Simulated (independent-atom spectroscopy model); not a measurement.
## GdSi₂Ni₁₀: X-ray fluorescence

Material: GdSi₂Ni₁₀, density 8.604 g/cm³ (from a DFT-relaxed cell). Calculated with the Sherman equation for a thick sample under monochromatic light: primary fluorescence only, ideal detector. Only a fixed set of main lines is modelled (Kα, Kβ; from Sc Lℓ, Lη, Lα, Lβ1-4,6,15, Lγ1-3; from Gd Mα and Mβ, which are rough), and Siegbahn partners within 80 eV are merged at their weighted mean. Lines under 1 keV or 0.3 % are left out.

Conditions: 8.048 keV photons, incidence 60°, take-off 40° from the surface.

| energy (keV) | assignment | relative intensity | depth (μm) |
| --- | --- | --- | --- |
| 5.362 | Gd Lℓ | 3.4 | 2.8 |
| 6.050 | Gd Lη | 1.5 | 3.4 |
| 6.054 | Gd Lα1,2 | 100.0 | 3.4 |
| 6.713 | Gd Lβ1 | 64.6 | 4.0 |
| 6.867 | Gd Lβ6 | 1.2 | 4.1 |
| 7.102 | Gd Lβ2,15 | 21.4 | 4.3 |
| 7.790 | Gd Lγ1 | 11.0 | 3.8 |

The depth is the 1/e sampling depth of each line in this geometry.

No peak is listed for Si, Ni: its lines are not excited, lie outside the range or fall under the cut.
